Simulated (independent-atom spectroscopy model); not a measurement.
CaBi₂O₆: ion backscattering

Material: CaBi₂O₆, density 6.714 g/cm³ (from a DFT-relaxed cell). Calculated for a thin film: kinematic factor at the mean atomic weight, Rutherford cross section in the laboratory frame with L'Ecuyer screening, area = atoms × cross section. Energy loss, isotope splitting and nuclear resonances are left out, resolution is ideal, and atoms about as light as the ion give no peak.

Input settings:

```yaml
task: "rbs"
elements: ["Ca", "Bi", "O"]
counts: [1, 2, 6]
density: 6.714   # g/cm^3
ion: "He"
ion_energy: 1.0   # MeV
scattering_angle: 150   # deg
```

Conditions: 1 MeV ⁴He ions, scattering angle 150°.

```
energy (keV)  assignment  relative intensity  kinematic factor  cross section (b/sr)
         385           O                 2.6            0.3848                 0.340
         688          Ca                 2.9            0.6879                  2.33
         931          Bi               100.0            0.9310                  39.5
```

**Question.** How do the shares of the listed intensity compare with the atomic fractions?

**Answer.** Bi: 94.8 % of the intensity, 22.2 % of the atoms; Ca: 2.8 % of the intensity, 11.1 % of the atoms; O: 2.4 % of the intensity, 66.7 % of the atoms. The Rutherford cross section grows roughly as Z².
